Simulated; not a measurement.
Method: PBEsol, scalar-relativistic; no spin polarisation; PAW, 600 eV, Γ-centred 8×8×8 mesh, 0.05 eV Gaussian smearing. The datasets are the program's generated set soft_2.

The calculation on XSe, where X is one element, gave:

```json
{"Space group": "F-43m (No. 216)", "Conventional cell": "a = 6.927 Å, b = 6.927 Å, c = 6.927 Å, α = 90.00°, β = 90.00°, γ = 90.00°", "Volume": "41.55 Å³/atom", "Band gap": "zero (metallic)", "Density of states at the Fermi level": "1.0 states/(eV·atom)", "f electrons (orthogonalised atomic orbitals)": "X 0.37", "Formation energy from the elements (0 K, uncorrected)": "-1.33 eV/atom", "Bulk modulus (Birch–Murnaghan)": "43 GPa"}
```

Sites: X on 4a, Se on 4d.

Q: Which element is X?
A. Ra
B. Ac
C. Pa
D. Fr

A: B. X is Ac, so the compound is AcSe.

The cell came from substitution into a structure type; whether the compound takes it is for experiment to say.

No spin–orbit coupling, a notable omission for heavy elements. The cell is a metal with an odd number of electrons, and spin polarisation wasn't tried.

Time and hardware: 5 of the runs behind this (PBEsol single point; inputs of 2 atoms) needed 3.2 to 13 s of wall time each (median 4.1 s), on 4 threads (processor not recorded). The program was a development build.
